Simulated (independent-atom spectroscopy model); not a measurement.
**Ion backscattering of V₂PO₅**

Material: V₂PO₅, density 3.935 g/cm³ (from a DFT-relaxed cell). Calculated for a thin film: kinematic factor at the mean atomic weight, Rutherford cross section in the laboratory frame with L'Ecuyer screening, area = atoms × cross section. Energy loss, isotope splitting and nuclear resonances are left out, resolution is ideal, and atoms about as light as the ion give no peak.

Conditions: 0.3 MeV ¹H ions, scattering angle 160°.

| energy (keV) | assignment | relative intensity | kinematic factor | cross section (b/sr) |
| --- | --- | --- | --- | --- |
| 234.9 | O | 30.3 | 0.7830 | 0.970 |
| 264.4 | P | 21.3 | 0.8814 | 3.42 |
| 277.8 | V | 100.0 | 0.9262 | 8.00 |
